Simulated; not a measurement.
Each is relaxed and computed with r²SCAN (plane waves, PAW). Which is the only metal at this level?
A. BN, rock salt
B. CaB6, Pm-3m (Ca on 1b, B on 6e)
C. BAs, Pm-3n (B on 6c, As on 6d)
D. CaB2C2, I4/mcm (Ca on 4a, B on 8h, C on 8h)

B, CaB6, Pm-3m (Ca on 1b, B on 6e). CaB6: metal at this level (r²SCAN closes its gap; photoemission and GW calculations find a semiconductor); CaB2C2: gap 0.67 eV (indirect); BAs: gap 0.61 eV (indirect); BN: gap 1.34 eV (indirect). Constructed cells (a structure type filled with these elements, in neither database checked): BN, rock salt. Typed or built starts, not in the databases checked: BAs, Pm-3n (B on 6c, As on 6d). Not the usual ambient phase: BAs, Pm-3n (B on 6c, As on 6d); BN, rock salt. Standing as an ambient phase not checked: CaB2C2, I4/mcm (Ca on 4a, B on 8h, C on 8h). Perhaps ordered models of mixed-site phases: CaB2C2, I4/mcm (Ca on 4a, B on 8h, C on 8h). Unstable at this level: BN, rock salt. All cells were relaxed under the symmetry of their starts (and spin orders); stability against distortions was not tested throughout. Scalar-relativistic: spin–orbit coupling is off unless named, which matters more the heavier the elements.

Potentials: the later of the program's two PAW sets.
